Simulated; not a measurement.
Substitutions in Si$_{7}$Ge

Theory: DFT PBEsol, scalar-relativistic, plane waves, PAW. Settings: 420 eV cutoff, 8×8×8 k-mesh, Gaussian smearing of 0.01 eV, no spin polarisation.

Reference structure (relaxed):

```cif
data_structure
_symmetry_space_group_name_H-M 'P-43m'
_symmetry_Int_Tables_number 215
_cell_length_a 5.4592
_cell_length_b 5.4592
_cell_length_c 5.4592
_cell_angle_alpha 90.000
_cell_angle_beta 90.000
_cell_angle_gamma 90.000
_cell_volume 162.70
loop_
_atom_site_label
_atom_site_type_symbol
_atom_site_symmetry_multiplicity
_atom_site_Wyckoff_symbol
_atom_site_fract_x
_atom_site_fract_y
_atom_site_fract_z
_atom_site_occupancy
Si1 Si 4 e 0.25260 0.25260 0.25260 1
Si2 Si 3 c 0.00000 0.50000 0.50000 1
Ge1 Ge 1 a 0.00000 0.00000 0.00000 1
```

Each substitution replaces an element on all its sites; cell and atoms are then relaxed within the symmetry of the start. The crystals needn't be the stable forms of their compositions. Lengths are those of the primitive cell. Mesh and smearing follow each crystal's size and gap, and all runs are without spin polarisation.

Spin-orbit coupling is left out, which matters for the bands and energies of heavy elements.

(1) Give the relaxed structure after Ge→Sn.

(2) Give the relaxed structure after Si→Zr.

Results:

(1)
```cif
data_structure
_symmetry_space_group_name_H-M 'P-43m'
_symmetry_Int_Tables_number 215
_cell_length_a 5.5680
_cell_length_b 5.5680
_cell_length_c 5.5680
_cell_angle_alpha 90.000
_cell_angle_beta 90.000
_cell_angle_gamma 90.000
_cell_volume 172.62
loop_
_atom_site_label
_atom_site_type_symbol
_atom_site_symmetry_multiplicity
_atom_site_Wyckoff_symbol
_atom_site_fract_x
_atom_site_fract_y
_atom_site_fract_z
_atom_site_occupancy
Si1 Si 4 e 0.26192 0.26192 0.26192 1
Si2 Si 3 c 0.00000 0.50000 0.50000 1
Sn1 Sn 1 a 0.00000 0.00000 0.00000 1
```
It takes space group P-43m (No. 215, cubic). The conventional cell has a = 5.568 Å, b = 5.568 Å, c = 5.568 Å, α = 90.00°, β = 90.00°, γ = 90.00°. Si (site symmetry 3m) has 3 Si at 2.38 Å and 1 Sn at 2.53 Å as nearest neighbours. Around Si (site symmetry -42m) lie 4 Si at 2.38 Å. Around Sn (site symmetry -43m) lie 4 Si at 2.53 Å.

(2)
```cif
data_structure
_symmetry_space_group_name_H-M 'P-43m'
_symmetry_Int_Tables_number 215
_cell_length_a 6.2309
_cell_length_b 6.2309
_cell_length_c 6.2309
_cell_angle_alpha 90.000
_cell_angle_beta 90.000
_cell_angle_gamma 90.000
_cell_volume 241.91
loop_
_atom_site_label
_atom_site_type_symbol
_atom_site_symmetry_multiplicity
_atom_site_Wyckoff_symbol
_atom_site_fract_x
_atom_site_fract_y
_atom_site_fract_z
_atom_site_occupancy
Zr1 Zr 4 e 0.22860 0.22860 0.22860 1
Zr2 Zr 3 c 0.00000 0.50000 0.50000 1
Ge1 Ge 1 a 0.00000 0.00000 0.00000 1
```
It takes space group P-43m (No. 215, cubic). Conventional cell: a = 6.231 Å, b = 6.231 Å, c = 6.231 Å, α = 90.00°, β = 90.00°, γ = 90.00°. Zr (site symmetry 3m) is surrounded by 1 Ge at 2.47 Å and 3 Zr at 2.78 Å. Zr (site symmetry -42m) has 4 Zr at 2.78 Å as nearest neighbours. Ge (site symmetry -43m) is surrounded by 4 Zr at 2.47 Å.

Timing: 7 of the runs behind this (inputs of 8 atoms) took 8 to 20 s of wall time each (median 9.3 s), on 2 to 4 threads of Arm Neoverse V1 or Intel Xeon 6975P-C (Granite Rapids). Launch command of the longest: `dft run input.yaml --threads 2 --pin off --max-ram 5120MiB --backend cpu --events-out ev --progress --plain --runs-dir out`. The hosts were shared, so the times are rough. The program was a development build.
